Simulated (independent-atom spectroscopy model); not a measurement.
X-ray reflectivity of V / LiNbO₃ / Al₂O₃

Simulated: specular X-ray reflectivity by Parratt recursion with Névot-Croce roughness and Henke factors; no beam divergence or background; θ is the grazing angle of incidence, not 2θ. Photon energy 17479.3 eV; layers from the top.

| layer | density (g/cm³) | thickness (nm) | roughness of its top (nm) |
| --- | --- | --- | --- |
| V | 5.33 | 14.2 | 0.75 |
| LiNbO₃ | 4.26 | 5.94 | 0.26 |
| Al₂O₃ | 3.95 | substrate | 0.81 |

(θ (°), log₁₀ R): (0.070, -0.01), (0.090, -0.02), (0.110, -0.02), (0.130, -0.04), (0.150, -0.33), (0.170, -0.76), (0.190, -1.43), (0.210, -1.92), (0.230, -1.84), (0.250, -1.87), (0.270, -2.06), (0.290, -2.39), (0.310, -2.79), (0.330, -2.99), (0.350, -2.91), (0.370, -2.86), (0.390, -2.92), (0.410, -3.12), (0.430, -3.47), (0.450, -3.90), (0.470, -3.93), (0.490, -3.71), (0.510, -3.63), (0.530, -3.71), (0.550, -3.96), (0.570, -4.42), (0.590, -4.97), (0.610, -4.73), (0.630, -4.43), (0.650, -4.35), (0.670, -4.43), (0.690, -4.69), (0.710, -5.21), (0.730, -6.37), (0.750, -5.57), (0.770, -5.11), (0.790, -4.98), (0.810, -5.05), (0.830, -5.30), (0.850, -5.84)

The reflectivity stays below one half from 0.15° on. Away from its ends the grid shows 5 minima deeper than 0.02 in log₁₀ R, and log₁₀ R is -5.8 at 0.85°.
